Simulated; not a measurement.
## Vacancy hop by nudged elastic band: LaPb3

Launch command:

```bash
dft run input.yaml --threads 4 --pin off --max-ram 8192MiB --backend cpu --events-out ev --progress --plain --runs-dir out
```

Input:

```yaml
crystal:
  lattice:
    - [4.902646, 0.0, 0.0]
    - [0.0, 4.902646, 0.0]
    - [0.0, 0.0, 9.805292]
  atoms:
    - { symbol: La, position: [-0.0038353, -0.00467135, 0.00145837] }
    - { symbol: Pb, position: [0.00097644, 0.50872729, 0.2519465] }
    - { symbol: Pb, position: [0.50479268, -6.218e-05, 0.2487882] }
    - { symbol: La, position: [0.00245654, -0.00913176, 0.50027038] }
    - { symbol: Pb, position: [-0.00318481, 0.5013779, 0.75035163] }
    - { symbol: Pb, position: [0.50471689, -0.00202276, 0.75282647] }
    - { symbol: Pb, position: [0.49939822, 0.49327095, 0.50034546] }
kpoints:
  mp_grid: { grid: [3, 3, 2] }
magnetization:
  spin_polarized: false
scf:
  occupations: { method: cold, width: 0.15 }
hamiltonian:
  pseudopotentials: { kind: paw }
  xc: pbe
basis:
  ecutwfc: 420
neb:
  images: 3
  relax_end_points: true
  climbing: true
  f_tol: 0.1
  max_iterations: 40
  order_check: false
  final_atoms:
    - { symbol: La, position: [-0.0038353, -0.00467135, 0.00145837] }
    - { symbol: Pb, position: [-0.49796246, 0.50332154, 0.00054859] }
    - { symbol: Pb, position: [0.50479268, -6.218e-05, 0.2487882] }
    - { symbol: La, position: [0.00245654, -0.00913176, 0.50027038] }
    - { symbol: Pb, position: [-0.00318481, 0.5013779, 0.75035163] }
    - { symbol: Pb, position: [0.50471689, -0.00202276, 0.75282647] }
    - { symbol: Pb, position: [0.49939822, 0.49327095, 0.50034546] }
```

Origin of the cell: a database entry, scaled a little.

The cell is 1×1×2 cells of LaPb3 with one Pb taken out; atom 2 (Pb) hops into the empty site, 3.47 Å away before the end points are relaxed. All atoms were shaken by about 0.02 Å first.

Output (shortened):

```
Warning: neb: disabling space-group detection — the band's intermediate images generally break the endpoint symmetry, so no spatial operation reduces the k-mesh or symmetrises the density, ex […]
Pseudopotentials: kind: paw
Pseudopotential: La, paw, valence charge 11, recommended cutoff 420 eV (normal), La.paw
Pseudopotential: Pb, paw, valence charge 14, recommended cutoff 420 eV (normal), Pb.paw
Functional definition: PBE
  exchange = pbe_x(kappa = kappa, mu = beta*pi^2/3)
  correlation = pbe_c(beta = beta)
parallel-image band execution: 3 concurrent image workers
NEB image 0
Crystal: 7 atoms, lattice volume = 235.679 Å³
Basis set: ecut = 420 eV, 4597 PW (Γ), exchange–correlation on 72×72×144 points (8 copies of the dense FFT grid, shifted against one another)
Bands: 56, of which v1, the nominal top of the filled ones, is band 46 counted from 1 (45 counted from 0)
[… 6 lines left out …]
Initial density: superposition of atomic densities (neutral atoms: chi_scale 0, normalization atom), corrected by the library's trained network
Functional: x = pbe(κ = 0.804, μ = 0.219515), c = pbe(β = 0.066725)
SCF iter   1: F=—  HF=-72035.261668 eV  Δρ=2.82e-3  dr2=1.01e-1
SCF iter   2: F=—  HF=-72035.251484 eV  S|Δr|=    0.00e0  Δρ=1.25e-3  dr2=8.41e-3  defer=23
SCF iter   3: F=—  HF=-72035.250698 eV  S|Δr|=    0.00e0  Δρ=5.45e-4  dr2=2.21e-3  defer=23
SCF iter   4: F=—  HF=-72035.250377 eV  S|Δr|=    0.00e0  Δρ=1.39e-4  dr2=1.81e-4  defer=23
SCF iter   5: F=—  HF=-72035.250358 eV  S|Δr|=    0.00e0  Δρ=3.53e-5  dr2=1.22e-5  defer=23
SCF iter   6: F=—  HF=-72035.250480 eV  S|Δr|=    0.00e0  Δρ=1.16e-5  dr2=3.80e-7  defer=23
SCF iter   7: F=-72035.250480 eV  HF=-72035.250480 eV  S|Δr|=    0.00e0  Δρ=2.67e-6  dr2=2.68e-8
NEB iter   1: max|band force component| = 1.314e0 eV/Å  barrier→ = 1.0987 eV  barrier← = 1.0764 eV  Δτ_max = 0.1992 Å  (41 SCF iters)
NEB iter   2: max|band force component| = 5.027e-1 eV/Å  barrier→ = 0.7967 eV  barrier← = 0.7744 eV  Δτ_max = 0.0915 Å  (25 SCF iters)
NEB iter   3: max|band force component| = 8.346e-2 eV/Å  barrier→ = 0.7402 eV  barrier← = 0.7179 eV  CI = image 2  Δτ_max = 0.0299 Å  (21 SCF iters)
NEB iter   4: max|band force component| = 1.324e-1 eV/Å  barrier→ = 0.7356 eV  barrier← = 0.7133 eV  CI = image 2  Δτ_max = 0.0197 Å  (7 SCF iters)
NEB iter   5: max|band force component| = 1.899e-2 eV/Å  barrier→ = 0.7354 eV  barrier← = 0.7131 eV  CI = image 2  Δτ_max = 0.0000 Å  (18 SCF iters)
--- NEB band (5 images, 5 band iterations, 112 SCF iterations, 33 more in tests of the images' electronic states and relaxations of end points) ---
  forward barrier  = 0.735387 eV
  backward barrier = 0.713099 eV
  lagrangian_above_aufbau_ev (what the smearing adds, to first order; not taken off the barriers): saddle image -0.005402 eV, end points -0.010357 and +0.001855 eV
  climbing image's point = of an order that was not read
  energies are F+E_penalty+E_count in eV, relative to image 0
  image     s (Å)  Δ vs image 0  max|band force component| (eV/Å)
      0    0.0000      0.000000                                 —
      1    0.7733      0.353076                          1.899e-2
  *   2    1.5469      0.735387                          5.062e-3
      3    2.3596      0.415497                          1.494e-2
      4    3.1728      0.022288                                 —
```

The converged band:

| image | path over all atoms (Å) | ΔF (eV) | Pb x | y | z (Å) |
| --- | --- | --- | --- | --- | --- |
| 0 | 0.00 | 0.000 | 0.00 | 2.44 | 2.36 |
| 1 | 0.77 | 0.353 | -0.70 | 2.44 | 1.97 |
| 2 | 1.55 | 0.735 | -1.27 | 2.44 | 1.38 |
| 3 | 2.36 | 0.415 | -1.85 | 2.44 | 0.74 |
| 4 | 3.17 | 0.022 | -2.45 | 2.44 | 0.18 |

Relaxed start, forces in eV/Å:

```xyz
7
Lattice="4.903 0.000 0.000 0.000 4.903 0.000 0.000 0.000 9.805" Properties=species:S:1:pos:R:3:forces:R:3 pbc="T T T" image=0
La    0.005   -0.008    0.008    0.000    0.001    0.001
Pb    0.002    2.443    2.356    0.002   -0.002    0.005
Pb    2.456   -0.009    2.356   -0.001    0.000    0.005
La    0.005   -0.009    4.911   -0.001    0.001   -0.001
Pb   -0.001    2.443    7.466    0.005   -0.002   -0.006
Pb    2.456   -0.008    7.466   -0.003   -0.001   -0.004
Pb    2.456    2.441    4.911   -0.002    0.003    0.000
```

Highest image (2), forces in eV/Å:

```xyz
7
Lattice="4.903 0.000 0.000 0.000 4.903 0.000 0.000 0.000 9.805" Properties=species:S:1:pos:R:3:forces:R:3 pbc="T T T" image=2
La    0.213   -0.011   -0.117    0.003    0.000   -0.003
Pb   -1.273    2.441    1.382   -0.003    0.000    0.005
Pb    2.226   -0.011    2.474    0.001    0.000   -0.002
La   -0.041   -0.011    4.896    0.004    0.000    0.004
Pb    0.049    2.441    7.343    0.002    0.000    0.003
Pb    2.536   -0.011    7.375   -0.002    0.000   -0.003
Pb    2.446    2.441    4.889   -0.004    0.000   -0.004
```

Relaxed end, forces in eV/Å:

```xyz
7
Lattice="4.903 0.000 0.000 0.000 4.903 0.000 0.000 0.000 9.805" Properties=species:S:1:pos:R:3:forces:R:3 pbc="T T T" image=4
La    0.006   -0.013    0.047    0.000    0.007   -0.005
Pb   -2.446    2.439    0.175   -0.001   -0.003   -0.008
Pb    2.460   -0.012    2.457   -0.007   -0.003    0.001
La    0.005   -0.016    4.868    0.004    0.010    0.003
Pb   -0.002    2.441    7.360    0.007   -0.014    0.002
Pb    2.454   -0.010    7.359    0.001    0.001    0.004
Pb    2.457    2.436    4.743   -0.004    0.002    0.004
```

Barrier of this path: 0.74 eV forwards, 0.71 eV backwards, after 5 band iterations.

Caveats: no spin-orbit coupling, though heavy elements are present; the k mesh is coarse if the cell is a metal; a small cell with a neutral vacancy and no spin, whose shape can make like sites unlike; the cell is held at a rescaled volume, and strain moves barriers; the hop was drawn among near neighbours and need not be the easiest path; few images and a loose tolerance, and neither the top nor the ends were tested for their order.

It ran for 89 s on 4 threads of Arm Neoverse V2, with other jobs on the host, peak memory 1.1 GiB, from the program's own first density.
